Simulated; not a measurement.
Mg:
```
Mg
1.0
    1.57004     0.90647     7.60709
   -1.57004     0.90647     7.60709
    0.00000    -1.81293     7.60709
Mg
3
Direct
  0.00000   0.00000   0.00000
  0.22204   0.22204   0.22204
  0.77796   0.77796   0.77796
```

Relaxed with LDA. Special points in fractions of this cell's reciprocal vectors: Γ (0.000, 0.000, 0.000); T (0.500, 0.500, 0.500); H2 (0.824, 0.176, 0.500); H0 (0.500, -0.176, 0.176); L (0.500, 0.000, 0.000); S0 (0.338, -0.338, 0.000); S2 (0.662, 0.000, 0.338); F (0.500, 0.000, 0.500).

Q: List the band energies nearest the Fermi level at these points for the unnamed program at the LDA level (PAW).

A: In eV from the Fermi level; about four levels below and three above (degenerate sets whole), none deeper than 8.9 eV; points with the same levels are listed once.

```tsv
k	below	above
Γ	-7.16 -4.59 -4.58	2.78 2.78 11.39 11.39
T	-6.52 -6.50 -1.70 -1.21	7.97 7.99 11.22 11.22
H2	-0.47 -0.41 -0.36 -0.36	0.92 1.83 2.78
L	-2.16 -2.13 -0.84 -0.09	1.00 1.31 5.83
S0	-0.51 -0.44 -0.43	0.04 0.61 2.11
F	-1.97 -1.91 -1.37 -0.81	1.94 2.37 4.44
```

Space group R-3m (9R (Sm type)). The first step of the workflow began from a Materials Project structure, measured or hypothetical; the Crystallography Open Database copy checked does not list it. It is not the phase usual at ambient conditions (space group No. 194). The LDA relaxation kept the symmetry of its start; whether a distortion lowers the energy is not shown.

Potentials: the later of the program's two PAW sets.
